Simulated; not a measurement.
# Property card for two-dimensional B

B:
```
CELL_PARAMETERS angstrom
      1.70377     0.00000     0.00000
     -0.85189     1.47551     0.00000
      0.00000     0.00000    26.00000
ATOMIC_POSITIONS crystal
  B  0.00000 0.00000 0.50000
```
The layer is periodic in x and y and isolated along z.

Method: r²SCAN+D4 (plane waves, PAW). Lattice and atoms are relaxed at this level; other levels are named.

Structure:

```yaml
In-plane lattice: a = 1.704 Å
distance_between_the_outermost_nuclei: 0.00 Å
```

Electronic structure:

```yaml
electronic_character: metallic
work_function: 3.41 eV
```

Space group P6/mmm (flat triangular-type). The layer was typed in or built on a layer type; whether it exists free-standing was not checked. It is flat by the symmetry kept. Symmetry was held in the r²SCAN+D4 relaxation; whether a distortion lowers the energy is not shown.

Potentials: the later of the program's two PAW sets.
